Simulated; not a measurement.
One crystal and one scan (energy over volume and axial ratio) at two levels, PBE-D3(BJ) (plane waves to 420 eV, PAW, scalar-relativistic) and r2SCAN+rVV10 (plane waves to 500 eV, PAW, scalar-relativistic), each from its own relaxed cell and on its own mesh. The cell shown is that of PBE-D3(BJ).

TiS2 (CdI2 type)

```
CELL_PARAMETERS angstrom
      3.36059     0.00000     0.00000
     -1.68029     2.91036     0.00000
      0.00000     0.00000     5.52244
ATOMIC_POSITIONS crystal
  Ti 0.00000 0.00000 0.00000
  S  0.33333 0.66667 0.25857
  S  0.66667 0.33333 0.74143
```

Two coordinates are scanned: the volume, and the ratio of the stretch along z (the conventional c axis) to the stretch across it. Atoms keep their fractional coordinates.

E stands for the smeared free energy. TiS2 is run without spin polarisation. TiS2 was relaxed with its symmetry unable to fall. As the atoms are clamped, bonds stretch with the cell, which overstates energies and stresses. As the smearing reaches across the gap at some points, the response to shear is sensitive to the k mesh, so small differences along c/a are uncertain. With partly filled bands, the response to shear is sensitive to the k mesh, so small differences along c/a are uncertain. Percentages come from the unrounded values. Both scans cover V/V₀ from 0.920 to 1.080 and (c/a)/(c/a)₀ from 0.920 to 1.080.

```
quantity                                                                                      PBE-D3(BJ)  r2SCAN+rVV10  PBE-D3(BJ) − r2SCAN+rVV10
--------------------------------------------------------------------------------------------  ----------  ------------  -------------------------
Lattice constant a (Å)                                                                             3.361         3.410            -0.049 (-1.4 %)
Lattice constant c (Å)                                                                             5.522         5.741            -0.219 (-3.8 %)
Relaxed volume (Å³/atom)                                                                           18.00         19.27             -1.27 (-6.6 %)
Modulus against c/a change at fixed volume, (3/4V)·∂²E/∂(ln c/a)² (fit, atoms clamped) (GPa)          48            47                  +1 (+2 %)
```

PBE-D3(BJ) gives the lower value for: lattice constant a; lattice constant c; relaxed volume. (PBE-D3(BJ)) At this level the bands of TiS2 touch or barely overlap. Neither level is exact: the differences show how much the result hangs on the functional.

(Under strain, the slope of the energy per volume gives the stress and its curvature an elastic modulus.)
